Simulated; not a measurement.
Is this TlVSe3 stable against decomposition?

Method: DFT PBE, scalar-relativistic, plane waves, PAW. All cells share a 420 eV cutoff and Γ-centred k meshes spaced at most about 0.3 Å⁻¹ (about 0.25 or finer for metals, 2π included). Spin is collinear in cells that carry moments; the others ran without spin or lost their moments.

Formation energies are uncorrected and refer to the elements' standard structures at the same level.

These are static total energies at zero pressure. Weakly bound directions are ill-defined at this level, which has no dispersion term (VSe2 P-3m1, V2Se9 C2/c). These runs have no spin–orbit coupling, which can matter for Tl. No Hubbard U is applied to the 3d shell of V. The reference form of Se is held partly by dispersion forces, which this level lacks. The magnetic state reached may not be the lowest.

The competitors are the elements and 11 reference phases of this chemical system (from databases or known types, among them Tl2Se3, Tl3VSe4, Tl5Se3, TlSe, TlV5Se8, V2Se9, V3Se4, V5Se4), relaxed at the same level; other known phases may be missing.

The candidate was reached from: perovskite family, tilts a0a0a0.

```xyz
5
Lattice="4.9333 0.0000 0.0000 0.0000 4.9333 0.0000 0.0000 0.0000 4.9333" Properties=species:S:1:pos:R:3 pbc="T T T"
V     0.0000    0.0000    0.0000
Tl    2.4666    2.4666    2.4666
Se    2.4666    0.0000    0.0000
Se    0.0000    2.4666    0.0000
Se    0.0000    0.0000    2.4666
```

Question: Into what would it decompose?

Answer: Its formation energy is -0.289 eV/atom. The lowest competing mixture at this composition is this:

| phase | space group | source | share of atoms | ΔE_f (eV/atom) |
| --- | --- | --- | --- | --- |
| VSe2 | P-3m1 (No. 164) | Materials Project | 0.3200 | -0.700 |
| V2Se9 | C2/c (No. 15) | Materials Project | 0.1467 | -0.417 |
| Tl3VSe4 | I-43m (No. 217) | Materials Project | 0.5333 | -0.555 |

The mixture lies at -0.581 eV/atom, and the candidate lies 0.29 eV/atom above it. The candidate matches no cell in the subsets of the Crystallography Open Database and the Materials Project at hand. The margin is far too high for a likely synthesis. It has the cubic perovskite type.
